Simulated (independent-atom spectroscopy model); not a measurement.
Model calculation of the refractive index n = 1 − δ + i β from Henke atomic scattering factors, independent atoms; the tables cover 30 eV to 30 keV.

The intended calculation: Yb₅CdCu₂, density 8.427 g/cm³, photon energy 17479.3 eV.

Question: This was typed. What does the program do?

```yaml
formula: Yb5CdCu2
density: 8.427   # g/cm3
photon_energy: 17.4793   # eV
```

Answer: It refuses the input: photon energy outside the tables. The energy was typed in keV where eV is read. The sound input gives δ = 4.715e-06 and β = 3.389e-07.
